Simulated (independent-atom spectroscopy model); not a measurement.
# Microprobe k-ratios of NdTe₂

Material: NdTe₂, density 7.547 g/cm³ (from a cell in the Crystallography Open Database). Simulated microprobe data: single-scattering Monte Carlo (8000 tracks, Dirac elastic cross sections, Joy-Luo stopping), k-ratios against notional pure-element standards, absorption on the way out, no fluorescence or Coster-Kronig feeding. H to Be give no line.

Input settings:

```yaml
task: "epma"
elements: ["Nd", "Te"]
counts: [1, 2]
density: 7.547   # g/cm^3
beam_energy: 10.0   # keV
take_off_angle: 52.5   # deg
```

Beam 10 keV at normal incidence, take-off angle 52.5°.

```
 line  mass share (%)  k-ratio  k / mass fraction  escaping fraction  mean depth (nm)
Nd Lα            36.1    0.351               0.97               0.95               80
Te Lα            63.9    0.635               0.99               0.96              100
```

Run: 0.28 s of CPU time on 1 thread of Intel(R) Xeon(R) Processor @ 2.60GHz (shared host), peak memory 0.87 GiB. The time includes the standards where they had not yet been cached.
